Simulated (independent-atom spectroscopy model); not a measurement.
CsPO₃: microprobe k-ratios

Material: CsPO₃, density 3.793 g/cm³ (from a DFT-relaxed cell). Simulated microprobe data: single-scattering Monte Carlo (8000 tracks, Dirac elastic cross sections, Joy-Luo stopping), k-ratios against notional pure-element standards, absorption on the way out, no fluorescence or Coster-Kronig feeding. H to Be give no line. Absorption of lines under 1 keV comes from tables that are poor there, so their k-ratios are uncertain by tens of per cent; lines near an edge of the matrix are ill-defined too.

Beam 20 keV at normal incidence, take-off angle 52.5°.

| line | mass share (%) | k-ratio | k / mass fraction | escaping fraction | mean depth (nm) |
| --- | --- | --- | --- | --- | --- |
| Cs Lα | 62.7 | 0.555 | 0.88 | 0.91 | 670 |
| P Kα | 14.6 | 0.108 | 0.74 | 0.61 | 750 |
| O Kα | 22.7 | 0.0493 | 0.22 | 0.10 | 810 |

Run: 1.1 s of CPU time on 1 thread of Intel(R) Xeon(R) Processor @ 2.60GHz (shared host), peak memory 0.87 GiB. The time includes the standards where they had not yet been cached.
